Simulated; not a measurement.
**Property card for TiO**

These are results of an electronic-structure code, DFT PBE+U, scalar-relativistic, plane waves, PAW, not measurements.

Plane waves to 420 eV, a k mesh through Γ of 8×8×10 on the computed 6-atom cell and Gaussian smearing (0.02 eV); U_eff Ti 4.00 eV on the d shells (Löwdin-orthogonalised atomic orbitals); collinear spin from starting moments 1.27 -0.66 -0.66 0 0 0 μB.

The structure is relaxed at this level of theory with its symmetry kept. This form isn't the usual stable structure of the compound.

Symmetry: P4/mmm, No. 123, tetragonal system. Conventional cell: a = 4.328 Å, b = 4.328 Å, c = 4.033 Å, α = 90.00°, β = 90.00°, γ = 90.00°. Around Ti (site symmetry 4/mmm) lie 4 O at 2.16 Å. Around Ti (site symmetry mmm) lie 4 O at 2.02 to 2.16 Å. O (site symmetry mmm) has 4 Ti at 2.02 to 2.16 Å as nearest neighbours. Around O (site symmetry 4/mmm) lie 4 Ti at 2.16 Å.

| Item | Value |
| --- | --- |
| Volume per atom | 85.0 bohr³ |
| Kohn–Sham band gap | 0.43 eV, indirect from A to R |
| Löwdin character of the top 1 eV of the valence band | Ti 3d 72 %, O 2p 16 %, unprojected 6 % |
| Löwdin character of the lowest 1 eV of the conduction band | Ti 3d 89 % |
| Electron masses at the edge by Cartesian direction of the standard setting (m_e; degenerate bands sorted by energy; no spin-orbit coupling) | x: 0.45; y: 0.29; z: 2.6 |
| Hole masses at the edge by Cartesian direction of the standard setting (m_e; degenerate bands sorted by energy; no spin-orbit coupling) | x: 0.26; y: 0.26; z: 2.3 |
| Bader charges (e) | Ti (1 in the cell) 1.29, Ti (2 in the cell) 1.39, O (2 in the cell) -1.36, O (1 in the cell) -1.35 |
| Total moment | 0.00 μB per cell |
| Site moments (μB; atoms counted from 1 over the whole cell) | Ti (atom 1) 1.16, Ti (atom 2) -0.60, Ti (atom 3) -0.60 |

The state reached may not be the lowest one.

Only this magnetic start was tried.

Cost: 3 runs of about 4.1 core-minutes in all, on Intel Xeon Platinum 8488C (Sapphire Rapids) (shared hosts).